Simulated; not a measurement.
## Sc2Co2Se2O3 with kpoints.mp_grid.grid changed

Level of theory: PBE+U (Co 7 eV), collinear spin, scalar-relativistic; plane waves to 420 eV (PAW set soft_2), k-mesh 10×10×10. These are the settings of the reference run.

Cell:

```cif
data_structure
_symmetry_space_group_name_H-M 'P 1'
_symmetry_Int_Tables_number 1
_cell_length_a 9.4940
_cell_length_b 9.4940
_cell_length_c 9.4940
_cell_angle_alpha 156.304
_cell_angle_beta 156.304
_cell_angle_gamma 33.759
_cell_volume 138.08
loop_
_atom_site_label
_atom_site_type_symbol
_atom_site_fract_x
_atom_site_fract_y
_atom_site_fract_z
_atom_site_occupancy
Sc1 Sc 0.70060 0.70060 0.00000 1
Sc2 Sc 0.29940 0.29940 0.00000 1
Co1 Co 0.00000 0.50000 0.50000 1
Co2 Co 0.50000 0.00000 0.50000 1
Se1 Se 0.10727 0.10727 0.00000 1
Se2 Se 0.89273 0.89273 0.00000 1
O1 O 0.25000 0.75000 0.50000 1
O2 O 0.75000 0.25000 0.50000 1
O3 O 0.50000 0.50000 0.00000 1
```

The reference run of this cell is solved again as a single point with these keys changed:

| key | reference run | changed run |
| --- | --- | --- |
| kpoints.mp_grid.grid | [10, 10, 10] | [12, 12, 12] |

Does this change matter?



| quantity | reference run | changed run |
| --- | --- | --- |
| energy, changed less reference (meV an atom) | 0 | 0.0 |
| pressure (GPa) | 0.0 | 0.0 |
| largest force (eV/Å) | 0.00 | 0.00 |
| gap on the mesh (eV) | 1.34 | 1.34 |
| moment of the cell (μB) | 6.00 | 6.00 |

The results hardly move, so this setting matters little here. It took 25 iterations.

Caveats: the reference run: open f or d shells may hold a state above the lowest; a single point, atoms not relaxed again; semilocal functionals make gaps too small and can close them.

Time and hardware: of two timed runs behind this (inputs of 9 atoms), the shorter needed 98 s of wall time and the longer 3.1 min, on 8 threads of Arm Neoverse V1. Among them: PBE+U cell relaxation, 3.1 min. Launch command: `dft run input.yaml --threads 8 --pin off --max-ram 14336MiB --backend cpu --events-out ev --progress --plain --runs-dir out`. The hosts were shared with other jobs. The program was a development build.
